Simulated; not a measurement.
Fe₂B:
```
Fe2B
1.0
   -2.54667     2.54667     2.11596
    2.54667    -2.54667     2.11596
    2.54667     2.54667    -2.11596
Fe B
4 2
Cartesian
  0.85425   3.40092   0.00000
  1.69241  -0.85425   2.11596
  1.69241   0.85425   0.00000
  0.85425   1.69241   2.11596
  0.00000   0.00000   1.05798
  0.00000   0.00000   3.17394
```
The run started spin-polarised and ended ferromagnetic.

Relaxed with r²SCAN. Special points in fractions of this cell's reciprocal vectors: Γ (0.000, 0.000, 0.000); X (0.000, 0.000, 0.500); M (-0.500, 0.500, 0.500); Z (0.423, 0.423, -0.423); Z0 (-0.423, 0.577, 0.423); P (0.250, 0.250, 0.250); N (0.000, 0.500, 0.000).

Problem. List the band energies nearest the Fermi level at these points for r²SCAN (plane waves, PAW).

Solution. In eV from the Fermi level; about four levels below and three above (degenerate sets whole), none deeper than 8.9 eV; points with the same levels are listed once.

```csv
k,below,above
Γ ↑,-1.94 -1.94 -1.56 -0.46,0.85 0.85 2.65 2.65
X ↑,-1.70 -1.54 -1.37 -0.03,0.70 1.25 1.85
M ↑,-1.32 -1.16 -1.00 -1.00,0.92 6.44 6.44
Z ↑,-1.27 -1.22 -1.08 -1.08,1.33 5.80 5.80
P ↑,-1.60 -1.60 -1.23 -1.23,3.04 3.04 5.70 5.70
N ↑,-1.42 -1.42 -1.31 -1.31,1.50 1.50 5.98 5.98
Γ ↓,-2.50 -2.50 -2.28 -0.42 0.00,0.15 0.78 0.78
X ↓,-1.81 -0.17 -0.08 -0.06,0.34 0.65 0.79
M ↓,-1.13 -1.13 -1.06 -0.98 -0.04,0.56 0.66 0.66
Z ↓,-1.08 -1.08 -1.04 -0.66 -0.25,0.39 0.39 0.83
P ↓,-1.92 -1.92 -1.38 -1.38,0.65 0.65 1.25 1.25
N ↓,-1.75 -1.75 -1.42 -1.42,0.55 0.55 1.37 1.37
```

Space group I4/mcm. The first step of the workflow began from a Materials Project structure, measured or hypothetical; the Crystallography Open Database files this formula in space group No. 140, but the cells were not matched. Whether it is the stable phase at ambient conditions was not checked. The cell was relaxed with r²SCAN under the symmetry of its start; whether a distortion lowers the energy is not shown. Spin order of the final state: ferromagnetic, chosen from 5 collinear starts compared on coarse meshes (ties went to the first, and starts can fall back to one state), not a proven ground state. Other orbital occupations within this spin state were not tried. For itinerant 3d metals, meta-GGAs of the SCAN family and hybrids are commonly reported to give too large moments.

Potentials: the later of the program's two PAW sets.
